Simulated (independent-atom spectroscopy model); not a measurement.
## X-ray reflectivity of Ag / GaAs

Simulated: specular X-ray reflectivity by Parratt recursion with Névot-Croce roughness and Henke factors; no beam divergence or background; θ is the grazing angle of incidence, not 2θ. Photon energy 8047.8 eV; layers from the top.

```csv
layer,density (g/cm³),thickness (nm),roughness of its top (nm)
Ag,10.16,5.17,0.65
GaAs,5.32,substrate,0.19
```

```tsv
θ (°)	log₁₀ R
0.1	-0.02
0.15	-0.03
0.2	-0.05
0.25	-0.06
0.3	-0.11
0.35	-0.32
0.4	-0.48
0.45	-0.65
0.5	-0.82
0.55	-1.00
0.6	-1.20
0.65	-1.42
0.7	-1.67
0.75	-1.94
0.8	-2.27
0.85	-2.65
0.9	-3.14
0.95	-3.68
1	-3.71
1.05	-3.42
1.1	-3.22
1.15	-3.11
1.2	-3.07
1.25	-3.08
1.3	-3.12
1.35	-3.19
1.4	-3.30
1.45	-3.44
1.5	-3.61
1.55	-3.82
1.6	-4.08
1.65	-4.41
1.7	-4.82
1.75	-5.19
1.8	-5.11
1.85	-4.84
1.9	-4.65
1.95	-4.53
2	-4.46
2.05	-4.44
2.1	-4.45
2.15	-4.49
2.2	-4.55
2.25	-4.63
2.3	-4.73
2.35	-4.84
2.4	-4.96
2.45	-5.07
2.5	-5.17
2.55	-5.24
```

The reflectivity stays below one half from 0.35° on. Away from its ends the grid shows 2 minima deeper than 0.02 in log₁₀ R, and log₁₀ R is -5.2 at 2.55°.
